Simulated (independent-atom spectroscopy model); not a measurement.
Simulated microprobe data: single-scattering Monte Carlo (8000 tracks, Dirac elastic cross sections, Joy-Luo stopping), k-ratios against notional pure-element standards, absorption on the way out, no fluorescence or Coster-Kronig feeding. H to Be give no line.

Problem. At 10 keV and take-off angle 52.5° a compound of density 10.53 g/cm³ gives the k-ratios Y Lα 0.178, Si Kα 0.135, Os Mα 0.654. It holds only these elements. What is its simplest formula?

Solution. The composition follows by iterating the matrix correction: YSi₂Os₂, with mass fractions Y 16.9 %, Si 10.7 %, Os 72.4 %. The matrix corrections, mass fraction over k-ratio, are Y 0.95, Si 0.79, Os 1.11; the escaping fractions of the generated X-rays are Y 0.87, Si 0.88, Os 0.87.

Run: 0.42 s of CPU time on 1 thread of Intel(R) Xeon(R) Processor @ 2.60GHz (shared host), peak memory 0.87 GiB. The time includes the standards where they had not yet been cached.
